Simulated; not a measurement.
Input:

TlBr:
```cif
data_BrTl
_chemical_formula_sum 'Tl1 Br1'
_space_group_name_H-M_alt 'Pm-3m'
_space_group_IT_number 221
_space_group_name_Hall '-P 4 2 3'
_cell_length_a 3.97975
_cell_length_b 3.97975
_cell_length_c 3.97975
_cell_angle_alpha 90.000
_cell_angle_beta 90.000
_cell_angle_gamma 90.000
loop_
_atom_site_label
_atom_site_type_symbol
_atom_site_symmetry_multiplicity
_atom_site_Wyckoff_symbol
_atom_site_fract_x
_atom_site_fract_y
_atom_site_fract_z
_atom_site_occupancy
Tl1 Tl 1 a 0.00000 0.00000 0.00000 1
Br1 Br 1 b 0.50000 0.50000 0.50000 1
```

This is the PBE+D3(BJ)-relaxed structure.

Q: All from the unnamed program at the PBE+D3(BJ) level (PAW), unless another level is named. Predict the static dielectric constant ε0 (ions relaxed, cell fixed).

A: 48.6.

Q: What about the Bader charges?

A: Tl +0.65, Br -0.65 e.

Q: What about the electronic dielectric constant ε∞ (DFPT)?

A: 6.04.

Q: And the Born charges (a third of the trace)?

A: Tl +2.11, Br -2.11 e.

Symmetry was held in the PBE+D3(BJ) relaxation; phonons on a q-mesh show no instability. Spin–orbit coupling is left out wherever it is not named.

Potentials: the later of the program's two PAW sets.
